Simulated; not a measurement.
HgTe in space group P3_121 (No. 152; Hg on 3a, Te on 3b), PBE (plane waves, PAW), all energies at zero smearing, with the estimated change up to a 700 eV cutoff added, with one set of potentials and settings (totals compare only within such a set). Cell of 6 atoms (3 Hg, 3 Te): -62380.919 eV.

```tsv
element	reference phase	E (eV/atom)
Hg	P6_3/mmc, 2 atoms in the cell	-13813.4607
Te	P3_221, 3 atoms in the cell	-6979.9590
```

Formation energy per atom, worked out: (-62380.919 − 3×(-13813.4607) − 3×(-6979.9590))/6 = -0.110 eV/atom (-11 kJ per mol of atoms), at 0 K, without zero-point energy or fitted corrections.

The first step of the workflow began from a Materials Project structure, measured or hypothetical; the Crystallography Open Database copy checked does not list it. It is not the phase usual at ambient conditions (space group No. 216). Symmetry was held in the PBE relaxation; its stability against distortions is not shown here. The references are the lowest solids computed at this level, not always the standard phases. Scalar-relativistic: spin–orbit coupling is off unless named, which matters more the heavier the elements.

Potentials: the later of the program's two PAW sets.
